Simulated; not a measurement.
**YCo$_{3}$B$_{2}$, first-principles data**

YCo3B2:
```
CELL_PARAMETERS angstrom
      4.95429     0.00000     0.00000
     -2.47715     4.29054     0.00000
      0.00000     0.00000     2.97047
ATOMIC_POSITIONS crystal
  Y  0.00000 0.00000 0.00000
  Co 0.50000 0.00000 0.50000
  Co 0.50000 0.50000 0.50000
  Co 0.00000 0.50000 0.50000
  B  0.33333 0.66667 0.00000
  B  0.66667 0.33333 0.00000
```

Space group P6/mmm (No. 191); conventional cell a = 4.954 Å, b = 4.954 Å, c = 2.970 Å, α = 90.00°, β = 90.00°, γ = 120.00°.

Method: plane-wave PAW PBEsol. Geometry: relaxed at this level of theory. Other levels are named where they apply.

Cell and energy:

| Property | Value |
|---|---|
| Volume per atom | 10.52 Å³ |
| Density | 7.56 g/cm³ |
| Formation energy from the elements (no fitted shifts) | -0.56 eV/atom |

Electronic structure:

| Item | Result |
|---|---|
| Electronic character | metallic (no gap) |
| Density of states at the Fermi level | 0.52 states/eV per atom (mean over ±0.08 eV) |

Magnetism:

| Property | Value |
|---|---|
| Magnetic order | non-magnetic (starting moments vanished) |

Mechanics:

| Item | Value |
|---|---|
| Bulk modulus (Birch–Murnaghan fit) | 225 GPa |
| Pressure derivative B′ | 4.2 |
| Elastic constants (relaxed ions, GPa) | C11 = 413, C12 = 104, C13 = 167, C33 = 328, C44 = 144 |
| Mechanical stability | stable (all eigenvalues of C positive) |
| Hill bulk and shear moduli | 225 and 133 GPa |
| Young's modulus | 333 GPa |
| Poisson's ratio | 0.25 |
| Debye temperature from the elastic constants | 633 K |

Phonons:

| Property | Value |
|---|---|
| Highest zone-centre frequency | 622 cm⁻¹ |
| Zone-centre stability | no imaginary mode at Γ |

The workflow started from a Materials Project entry (that database holds measured and hypothetical structures alike); the Crystallography Open Database files this formula in space group No. 191, but the cells were not matched. Its standing as an ambient phase is unchecked. The PBEsol relaxation kept the symmetry of its start. The workflow began spin-polarised and lost its moments. As this level gives no gap, shear constants depend on the k-mesh and smearing (Fermi–Dirac, 0.1 eV here). As this level gives no gap, phonon frequencies hold no LO–TO term and depend on the k-mesh and smearing (Fermi–Dirac, 0.1 eV here). On the denser mesh and wider smearing of the elastic run this cell carries a stress of 0.9 GPa. The references are the lowest solids computed at this level, not always the standard phases. Spin–orbit coupling is left out wherever it is not named.

Potentials: the later of the program's two PAW sets.
